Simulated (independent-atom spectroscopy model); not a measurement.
Simulated ion backscattering from a thin film (Rutherford cross sections with L'Ecuyer screening, mean atomic weights, no energy loss or resonances); ideal resolution, and atoms about as light as the ion give no peak. Conditions: 2 MeV ⁴He ions, scattering angle 170°.

Question: Which composition gives this spectrum?

```
energy (keV)  relative intensity
        1344                17.8
        1852               100.0
```

In this model the signal per atom, relative to the largest, is 0.0593 for the peak at 1344, 1.00 for the peak at 1852.

A. CaPb₃
B. Ca₂Pb
C. Ca₃Pb
D. Ca₅Pb₃

Answer: C. Assignments: 1344 Ca, 1852 Pb. Intensity over signal per atom gives Ca 17.8/0.0593 ≈ 300, Pb 100.0/1.00 ≈ 100, in the ratio 3 : 1.
